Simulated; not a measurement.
Relaxed-ion elastic tensor of AgF (rock salt, Fm-3m) in GPa (Voigt order), plane-wave PAW PBE; density 6.65 g/cm³, 15.84 Å³ per atom.

|  | 1 | 2 | 3 | 4 | 5 | 6 |
|---|---|---|---|---|---|---|
| 1 | 68.1 | 52.9 | 52.9 | 0.0 | 0.0 | 0.0 |
| 2 | 52.9 | 68.1 | 52.9 | 0.0 | 0.0 | 0.0 |
| 3 | 52.9 | 52.9 | 68.1 | 0.0 | 0.0 | 0.0 |
| 4 | 0.0 | 0.0 | 0.0 | -0.6 | 0.0 | 0.0 |
| 5 | 0.0 | 0.0 | 0.0 | 0.0 | -0.6 | 0.0 |
| 6 | 0.0 | 0.0 | 0.0 | 0.0 | 0.0 | -0.6 |

Problem. Is the crystal mechanically stable?

Solution. On the edge, within the error: the smallest eigenvalue of C is -0.6 GPa.

The workflow started from a Materials Project entry (that database holds measured and hypothetical structures alike); the Crystallography Open Database files this formula in space group No. 225, but the cells were not matched. Whether it is the stable phase at ambient conditions was not checked. The cell was relaxed with PBE under the symmetry of its start; phonons on a q-mesh show no instability. No spin polarisation was allowed. As this level gives no gap, shear constants depend on the k-mesh and smearing (Fermi–Dirac, 0.1 eV here).

Potentials: the later of the program's two PAW sets.
